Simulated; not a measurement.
ScAg:
```cif
data_AgSc
_chemical_formula_sum 'Sc1 Ag1'
_space_group_name_H-M_alt 'Pm-3m'
_space_group_IT_number 221
_space_group_name_Hall '-P 4 2 3'
_cell_length_a 3.33878
_cell_length_b 3.33878
_cell_length_c 3.33878
_cell_angle_alpha 90.000
_cell_angle_beta 90.000
_cell_angle_gamma 90.000
loop_
_atom_site_label
_atom_site_type_symbol
_atom_site_symmetry_multiplicity
_atom_site_Wyckoff_symbol
_atom_site_fract_x
_atom_site_fract_y
_atom_site_fract_z
_atom_site_occupancy
Sc1 Sc 1 b 0.50000 0.50000 0.50000 1
Ag1 Ag 1 a 0.00000 0.00000 0.00000 1
```

Relaxed with LDA.

Problem. Decompose the optical modes at the zone centre into irreducible representations, and say which are infrared and Raman allowed.

Solution. Point group m-3m: Γ_opt = T1u. Infrared: T1u. Raman: none.

Problem. Assign frequencies (DFPT, the unnamed program at the LDA level (PAW)).

Solution. T1u 173 cm⁻¹.

The first step of the workflow began from a Materials Project structure, measured or hypothetical; the Crystallography Open Database files this formula in space group No. 221, but the cells were not matched. Its standing as an ambient phase is unchecked. Symmetry was held in the LDA relaxation; of distortions, only those at the zone centre were tested. The run is not spin-polarised. As this level gives no gap, phonon frequencies hold no LO–TO term and depend on the k-mesh and smearing (Fermi–Dirac, 0.1 eV here).

Potentials: the later of the program's two PAW sets.
